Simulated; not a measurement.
All numbers below come from an electronic-structure code, DFT PBE, scalar-relativistic, plane waves, PAW. All cells share a 420 eV cutoff and Γ-centred k meshes spaced at most about 0.3 Å⁻¹ (about 0.25 or finer for metals, 2π included). No spin polarisation in the final relaxations.

These are static total energies at zero pressure.

Compare these two cells of Ga3Ni2, each relaxed at this level.

A.

```xyz
5
Lattice="4.6901 0.0000 0.0000 0.0000 4.6901 0.0000 0.0000 0.0000 4.6048" Properties=species:S:1:pos:R:3 pbc="T T T"
Ga    0.0000    2.3450    0.0000
Ga    2.3450    0.0000    0.0000
Ga    0.0000    0.0000    2.3024
Ni    2.3450    2.3450    0.0000
Ni    0.0000    0.0000    0.0000
```

B.

```xyz
5
Lattice="4.4603 0.0000 0.0000 0.0000 4.4603 0.0000 0.0000 0.0000 4.4603" Properties=species:S:1:pos:R:3 pbc="T T T"
Ga    2.2302    0.0000    0.0000
Ga    0.0000    2.2302    0.0000
Ga    0.0000    0.0000    2.2302
Ni    0.0000    0.0000    0.0000
Ni    2.2302    2.2302    2.2302
```

Question: Which is lower in energy, and by how much?

Answer: A is lower, by 155 meV/atom. A has space group P4/mmm (No. 123), 20.3 Å³/atom and no gap on its mesh; B has space group Pm-3m (No. 221), 17.7 Å³/atom and no gap. Counting all near atoms (those within 1.25 times the shortest distance at each site; a plus sign parts nearer from farther groups; a slash parts the counts of unlike sites), A has Ga 2/4, Ni 4/6 and B has Ga 2, Ni 6/12+8. The lower one is the more open, so pressure narrows the difference. Even the lower one lies +0.10 eV/atom against the reference forms of the elements (uncorrected), so neither is stable at this level. Both come from invented guesses. A third cell relaxed alike, in P-3m1 (a cell as deposited in COD), lies 0.51 eV/atom below the lower of the two.

Cells relaxed within their symmetry can be saddle points.

Wall-clock times with 5 atoms in the input, where recorded: PBE single point (2 runs), 6.9 to 9.1 s each; PBE cell relaxation (3 runs), 23 to 75 s each. They ran on one thread of Intel Xeon 6975P-C (Granite Rapids). Launch command: `dft run input.yaml --threads 1 --pin off --max-ram 2560MiB --backend cpu --events-out ev --progress --plain --runs-dir out`. This isn't a like-for-like benchmark. The hosts were shared with other jobs. The program was a development build.
